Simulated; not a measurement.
## Ni started on a Si site in 4H-SiC, 96 atoms, charge −1

Theory: DFT, PBEsol, PAW, plane waves.

Command:

```sh
dft run in.yaml --threads 2 --pin off --max-ram 20900MiB --runs-dir r --events-out ev --progress --plain --backend cuda --devices 0, --max-vram 18GiB
```

The input less its lattice and atoms (starting moments on atoms near the defect: 1 μB in all):

```yaml
crystal:
  symmetry: { detect: false }
kpoints:
  mp_grid: { grid: [1, 1, 1], shift: [0.25, 0.25, 0.25] }
hamiltonian:
  xc: pbesol
total_charge: -1
magnetization:
  spin_polarized: true
scf:
  occupations: { method: fermi_dirac, width: 0.01 }
relax:
  f_tol: 0.03
  max_steps: 80
  escape_saddle: false
  adjacent_minimum: "off"
output:
  forces: true
  eigenvalues: true
  populations: true
  charged_corrections: { epsilon: 9.7 }
```

Start:

```xyz
96
Lattice="9.2342 0.0000 0.0000 0.0000 10.6627 0.0000 0.0000 0.0000 10.0759" Properties=species:S:1:pos:R:3 pbc="T T T"
Si    9.2222   10.6558    5.0430
Si    3.0315   10.5957    5.0419
Si    1.5429    2.6524    5.0203
Si    9.2332    5.3474    5.0418
Si    6.1580   10.6425    5.0632
Si    4.5802    2.6441    5.0467
Si    1.5378    7.9975    5.0354
Si    7.6561    2.6931    5.0476
Si    6.1458    5.3236    5.0020
Si    4.6037    7.9962    5.0339
Si    7.7106    7.9907    5.0325
Si    9.2247    1.7811    2.5215
Si    3.0887    1.7591    2.4866
Si    1.5570    4.4379    2.4964
Si    9.2224    7.0750    2.5131
Si    6.1427    1.7943    2.5306
Si    4.6364    4.4593    2.5063
Si    3.0618    7.1393    2.5020
Si    1.5246    9.7777    2.4970
Si    7.6905    4.4120    2.5144
Si    6.1159    7.1047    2.5008
Si    4.5768    9.7423    2.5197
Si    7.7035    9.7831    2.4891
Si    1.5301    0.9006    7.5328
Si    0.0043    3.5812    7.5213
Si    4.6554    0.9089    7.5599
Si    3.1185    3.5592    7.5763
Si    1.5585    6.2372    7.5692
Si    0.0371    8.8987    7.5588
Si    7.7179    0.8811    7.5734
Si    6.1904    3.5521    7.5478
Si    4.5904    6.2485    7.5229
Si    3.0887    8.8872    7.5579
Si    7.6964    6.2224    7.5673
Si    6.1468    8.8962    7.5433
Si    9.2271   10.6340   10.0540
Si    3.0849   10.6473    0.0029
Si    1.5249    2.6803   10.0645
Si    0.0095    5.3470    0.0077
Si    6.1488   10.6599   10.0579
Si    4.6256    2.6854    0.0075
Si    3.0569    5.3317   10.0217
Si    1.5451    7.9991   10.0403
Si    7.6978    2.6834    0.0117
Si    6.1162    5.3355    0.0291
Si    4.6094    7.9941   10.0699
Si    7.6938    8.0297    0.0154
Ni    3.0884    5.3198    5.0491
C     0.0111    0.0004    1.8706
C     3.0608   10.6626    1.8590
C     1.5179    2.6979    1.8977
C     0.0356    5.3617    1.8718
C     6.1643   10.6285    1.8842
C     4.6029    2.6644    1.8762
C     3.0827    5.3567    1.8792
C     1.5377    8.0062    1.8799
C     7.6946    2.6509    1.8930
C     6.1649    5.3393    1.8686
C     4.5888    7.9956    1.9196
C     7.6744    7.9816    1.8670
C     0.0219    0.0199    6.9386
C     3.0746    0.0175    6.9433
C     1.5152    2.6958    6.9352
C     0.0289    5.3400    6.9092
C     6.1517    0.0234    6.9146
C     4.5958    2.6721    6.9332
C     3.0755    5.3443    6.9135
C     1.5648    8.0054    6.9423
C     7.7269    2.6397    6.9089
C     6.1121    5.3168    6.9238
C     4.5954    8.0254    6.9349
C     7.6864    8.0335    6.9024
C     0.0246    1.7808    4.4555
C     3.1153    1.8074    4.4199
C     1.4904    4.4626    4.3947
C     9.1917    7.0955    4.3956
C     6.1837    1.7740    4.4355
C     4.6375    4.4523    4.3943
C     3.0370    7.0862    4.4158
C     1.5767    9.7397    4.4222
C     7.7011    4.4324    4.4220
C     6.1584    7.0909    4.4059
C     4.5990    9.7621    4.4090
C     7.6654    9.7339    4.4196
C     1.5986    0.8957    9.4138
C     0.0384    3.5338    9.4587
C     4.6232    0.9089    9.4403
C     3.0731    3.5860    9.4555
C     1.5276    6.1968    9.4607
C     9.2342    8.8504    9.4253
C     7.7089    0.8979    9.4468
C     6.1801    3.5593    9.4669
C     4.6599    6.2270    9.4430
C     3.0725    8.8520    9.4671
C     7.6733    6.2213    9.4463
C     6.1343    8.9010    9.4355
```

Steps:

```
 step  energy less the first (eV)  largest force component (eV/Å)
start                       0.000                           2.096
    1                      -1.281                           1.116
    2                      -1.775                           0.077
    3                      -1.777                           0.021
```

End:

```
Si Ni C
1.0
     9.23420    0.00000    0.00000
     0.00000   10.66274    0.00000
     0.00000    0.00000   10.07595
Si Ni C
47 1 48
Direct
  0.99957 0.00000 0.49942
  0.33333 0.99989 0.49914
  0.16712 0.25106 0.49921
  0.00174 0.50015 0.49943
  0.66714 0.00020 0.49944
  0.49951 0.25108 0.49922
  0.16756 0.74919 0.49921
  0.83332 0.25088 0.49924
  0.66478 0.49977 0.49925
  0.49919 0.74929 0.49921
  0.83323 0.74956 0.49912
  0.00002 0.16696 0.25011
  0.33319 0.16683 0.24971
  0.16670 0.41690 0.25043
  0.00009 0.66667 0.24960
  0.66640 0.16709 0.25020
  0.49982 0.41676 0.25049
  0.33321 0.66672 0.25040
  0.16649 0.91648 0.24998
  0.83315 0.41726 0.25050
  0.66631 0.66663 0.24965
  0.49997 0.91658 0.25004
  0.83322 0.91673 0.24963
  0.16651 0.08350 0.74928
  0.00019 0.33382 0.74928
  0.49988 0.08349 0.74928
  0.33319 0.33413 0.74914
  0.16726 0.58316 0.74912
  0.99992 0.83327 0.74932
  0.83319 0.08375 0.74952
  0.66615 0.33375 0.74931
  0.49918 0.58316 0.74919
  0.33317 0.83305 0.74923
  0.83312 0.58322 0.74921
  0.66645 0.83333 0.74934
  0.99979 0.00006 0.99958
  0.33318 0.99977 0.99955
  0.16670 0.24983 0.99971
  0.99977 0.50051 0.99962
  0.66661 0.00011 0.99960
  0.49961 0.24980 0.99968
  0.33316 0.50013 0.99860
  0.16616 0.75001 0.99957
  0.83318 0.25050 0.99980
  0.66660 0.50050 0.99974
  0.50022 0.75008 0.99961
  0.83317 0.75004 0.99944
  0.33377 0.50014 0.50197
  0.99986 0.00018 0.18694
  0.33323 0.99989 0.18698
  0.16656 0.24973 0.18657
  0.99967 0.50029 0.18643
  0.66668 0.00026 0.18700
  0.49990 0.24967 0.18651
  0.33331 0.50011 0.18610
  0.16626 0.75030 0.18643
  0.83325 0.25036 0.18724
  0.66689 0.50028 0.18661
  0.50026 0.75036 0.18649
  0.83326 0.75017 0.18681
  0.99955 0.00005 0.68705
  0.33315 0.99990 0.68686
  0.16642 0.24982 0.68707
  0.99981 0.50036 0.68714
  0.66674 0.00010 0.68706
  0.49983 0.24979 0.68710
  0.33317 0.50012 0.69571
  0.16627 0.75027 0.68698
  0.83313 0.25034 0.68704
  0.66648 0.50023 0.68710
  0.50004 0.75028 0.68705
  0.83312 0.75005 0.68678
  0.99945 0.16593 0.43793
  0.33327 0.16626 0.43753
  0.16056 0.41353 0.43497
  0.99989 0.66699 0.43746
  0.66723 0.16628 0.43800
  0.50639 0.41309 0.43474
  0.33333 0.67343 0.43482
  0.16585 0.91720 0.43787
  0.83339 0.41767 0.43826
  0.66666 0.66679 0.43750
  0.50091 0.91744 0.43788
  0.83326 0.91621 0.43761
  0.16648 0.08304 0.93739
  0.99998 0.33353 0.93759
  0.49993 0.08304 0.93738
  0.33317 0.33243 0.93819
  0.16565 0.58393 0.93808
  0.99956 0.83362 0.93732
  0.83322 0.08374 0.93768
  0.66636 0.33353 0.93763
  0.50077 0.58397 0.93822
  0.33319 0.83322 0.93747
  0.83316 0.58359 0.93717
  0.66682 0.83369 0.93736
```

The calculation finished and met its thresholds.

Time: 16 s of wall time on one NVIDIA H100 with 2 processor threads, on a host shared with other runs; peak host memory 1.5 GiB.

Task: How much energy did the relaxation gain, and which atom moved most?

Result: 1.78 eV in 3 steps, from a start with small random displacements; atom 79 (C) moved 0.11 Å, the median atom 0.03 Å (drift of the whole cell removed).

The moment started at 1 μB and ended at 3.0 μB; no other spin state is shown. The one k point has no symmetry partners, which can distort the end along one axis.
